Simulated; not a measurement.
YbTl3:
```
YbTl3
1.0
    4.76488     0.00000     0.00000
    0.00000     4.76488     0.00000
    0.00000     0.00000     4.76488
Tl Yb
3 1
Direct
  0.00000   0.50000   0.50000
  0.50000   0.00000   0.50000
  0.50000   0.50000   0.00000
  0.00000   0.00000   0.00000
```

Relaxed with r²SCAN. Special points in fractions of this cell's reciprocal vectors: Γ (0.000, 0.000, 0.000); X (0.000, 0.500, 0.000); M (0.500, 0.500, 0.000); R (0.500, 0.500, 0.500).

Q: List the band energies nearest the Fermi level at these points for the unnamed program at the r²SCAN with spin–orbit coupling level (PAW).

A: In eV from the Fermi level; about four levels below and three above (degenerate sets whole), none deeper than 8.9 eV; points with the same levels are listed once.

```
k                                below                          above
-  -----------------------------------  -----------------------------
Γ  -0.16 -0.16 -0.16 -0.16 -0.09 -0.09  3.39 3.39 3.73 3.73 3.73 3.73
X  -0.19 -0.19 -0.19 -0.19 -0.13 -0.13            0.16 0.16 1.18 1.18
M              -0.18 -0.18 -0.18 -0.18            0.40 0.40 0.55 0.55
R  -0.18 -0.18 -0.18 -0.18 -0.17 -0.17  2.15 2.15 4.58 4.58 4.58 4.58
```

Space group Pm-3m (Cu3Au type). The workflow started from an entry of the Crystallography Open Database (COD). Whether it is the stable phase at ambient conditions was not checked. Symmetry was held in the r²SCAN relaxation; its stability against distortions is not shown here. The workflow began spin-polarised and lost its moments. The 4f shell is in the valence; it is filled here, as in divalent Yb, and so carries no moment. No Hubbard U is applied.

Potentials: the later of the program's two PAW sets.
